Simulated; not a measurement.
CrMoO4:
```cif
data_CrMoO4
_chemical_formula_sum 'Cr1 Mo1 O4'
_space_group_name_H-M_alt 'P 1'
_space_group_IT_number 1
_cell_length_a 4.62831
_cell_length_b 4.62831
_cell_length_c 2.92107
_cell_angle_alpha 90.000
_cell_angle_beta 90.000
_cell_angle_gamma 91.933
loop_
_space_group_symop_operation_xyz
  'x, y, z'
loop_
_atom_site_label
_atom_site_type_symbol
_atom_site_fract_x
_atom_site_fract_y
_atom_site_fract_z
_atom_site_occupancy
Cr1 Cr 0.00000 0.00000 0.00000 1
Mo1 Mo 0.50000 0.50000 0.50000 1
O1 O 0.20325 0.20325 0.50000 1
O2 O 0.79675 0.79675 0.50000 1
O3 O 0.29544 0.70456 0.00000 1
O4 O 0.70456 0.29544 0.00000 1
```
The run started spin-polarised and ended ferromagnetic.

Relaxed with r²SCAN.

Task: Which orbitals make up the states near the Fermi level in plane-wave PAW r²SCAN?

Result: Within 0.5 eV of the Fermi level: Mo 4d 60 %, O 2p 24 %, Cr 3d 12 %. Projections are on Löwdin-orthogonalised atomic valence shells; empty p or d shells of many metals are not among them.

Task: Tabulate the density of states.

Result: States/eV per cell of 6 atoms, in 0.25 eV bins, energy from the Fermi level.

```
E (eV)  total  O 2p  Cr 3d  Mo 4d
------  -----  ----  -----  -----
-7.85    3.14  2.01   0.18   0.79
-7.60    3.68  2.38   0.24   0.90
-7.35    4.36  2.87   0.36   0.98
-7.10    5.97  3.99   0.55   1.23
-6.85    6.25  4.22   0.54   1.29
-6.60    3.86  2.68   0.31   0.74
-6.35    2.79  2.01   0.26   0.40
-6.10    3.58  2.64   0.30   0.45
-5.85    3.52  2.58   0.33   0.46
-5.60    3.67  2.76   0.38   0.38
-5.35    4.19  3.25   0.44   0.34
-5.10    4.55  3.64   0.43   0.31
-4.85    5.45  4.45   0.47   0.33
-4.60    6.07  5.02   0.48   0.38
-4.35    5.35  4.40   0.44   0.35
-4.10    4.34  3.52   0.45   0.28
-3.85    4.11  3.46   0.36   0.20
-3.60    4.65  4.03   0.33   0.21
-3.35    4.37  3.88   0.26   0.16
-3.10    4.51  4.17   0.17   0.11
-2.85    2.64  2.49   0.07   0.05
-2.60    1.16  1.09   0.04   0.02
-2.35    0.66  0.62   0.03   0.01
-2.10    0.38  0.22   0.14   0.01
-1.85    1.18  0.16   0.84   0.15
-1.60    2.93  0.52   2.01   0.33
-1.35    3.89  0.77   2.67   0.34
-1.10    2.34  0.58   1.42   0.27
-0.85    1.95  0.60   0.85   0.43
-0.60    1.29  0.37   0.40   0.47
-0.35    1.21  0.29   0.20   0.68
-0.10    1.13  0.26   0.13   0.70
0.15     1.36  0.33   0.14   0.84
0.40     2.25  0.57   0.22   1.37
0.65     3.68  0.80   0.44   2.31
0.90     3.95  0.90   0.34   2.58
1.15     3.36  0.93   0.27   2.05
1.40     2.49  0.67   0.15   1.57
1.65     2.11  0.54   0.13   1.35
1.90     0.91  0.20   0.30   0.36
2.15     1.31  0.16   0.79   0.22
2.40     2.20  0.31   1.44   0.21
2.65     3.12  0.48   2.11   0.29
2.90     4.82  0.81   3.40   0.31
3.15     4.09  0.63   3.05   0.24
3.40     3.26  0.50   2.44   0.19
3.65     1.95  0.33   1.19   0.24
3.90     2.17  0.31   1.32   0.27
4.15     1.79  0.31   1.11   0.17
4.40     2.29  0.47   1.42   0.19
4.65     1.88  0.54   0.40   0.76
```

Space group Cmmm. The first step of the workflow began from a Materials Project structure, measured or hypothetical; the Crystallography Open Database copy checked does not list it. Its standing as an ambient phase is unchecked. The cell was relaxed with r²SCAN under the symmetry of its start; its stability against distortions is not shown here. Magnetic state: ferromagnetic, one of 5 collinear starts compared on coarse meshes. Two antiferromagnetic orders in doubled cells came out slightly lower in energy there, so the ferromagnet shown may not be the ground state. Other orbital occupations within this spin state were not tried. No Hubbard U is applied. For itinerant 3d metals, meta-GGAs of the SCAN family and hybrids are commonly reported to give too large moments. The compound may be a true metal, but semilocal functionals without U, or a wrong spin order, can also close a gap. Spin–orbit coupling is left out wherever it is not named.

Potentials: the later of the program's two PAW sets.
